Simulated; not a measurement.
## Computed properties of Zn3GaNO3

Zn₃GaNO₃:
```cif
data_GaNO3Zn3
_chemical_formula_sum 'Ga1 N1 Zn3 O3'
_space_group_name_H-M_alt 'P 1'
_space_group_IT_number 1
_cell_length_a 3.25343
_cell_length_b 3.25343
_cell_length_c 10.36913
_cell_angle_alpha 90.000
_cell_angle_beta 90.000
_cell_angle_gamma 120.000
loop_
_space_group_symop_operation_xyz
  'x, y, z'
loop_
_atom_site_label
_atom_site_type_symbol
_atom_site_fract_x
_atom_site_fract_y
_atom_site_fract_z
_atom_site_occupancy
Ga1 Ga 0.33333 0.66667 0.01271 1
N1 N 0.33333 0.66667 0.18875 1
Zn1 Zn 0.66667 0.33333 0.24585 1
O1 O 0.66667 0.33333 0.44452 1
Zn2 Zn 0.33333 0.66667 0.49177 1
O2 O 0.33333 0.66667 0.69114 1
Zn3 Zn 0.66667 0.33333 0.73657 1
O3 O 0.66667 0.33333 0.93839 1
```

Space group P3m1 (No. 156); conventional cell a = 3.2534 Å, b = 3.2534 Å, c = 10.3691 Å, α = 90.00°, β = 90.00°, γ = 120.00°.

Method: plane-wave PAW PBEsol. Geometry: relaxed at this level of theory. Other levels are named where they apply.

### Cell and energy

Volume per atom: 11.88 Å³
Density: 5.73 g/cm³
Formation energy from the elements (no fitted shifts): -104 kJ/mol of atoms

### Electronic structure

- Electronic character = metallic (no gap)
- Density of states at the Fermi level = 0.14 states/eV per atom (mean over ±0.08 eV)
- Gap with spin–orbit coupling = none (metallic)

### Mechanics

Bulk modulus (Birch–Murnaghan fit): 139 GPa
Pressure derivative B′: 4.2

### Phonons

* **Highest zone-centre frequency**: 701 cm⁻¹
* **Zone-centre stability**: no imaginary mode at Γ

The start of the workflow was typed in or built on a structure type; neither database checked (COD, Materials Project) lists it. Its standing as an ambient phase is unchecked. The PBEsol relaxation kept the symmetry of its start. As this level gives no gap, phonon frequencies hold no LO–TO term and depend on the k-mesh and smearing (Fermi–Dirac, 0.1 eV here). The references are the lowest solids computed at this level, not always the standard phases (solids in place of the gases). Spin–orbit coupling is left out wherever it is not named.

Potentials: the earlier of the program's two PAW sets. The files were generated under PBE; for other functionals the program regenerates the frozen cores, and for LDA and PBEsol the local potential too.
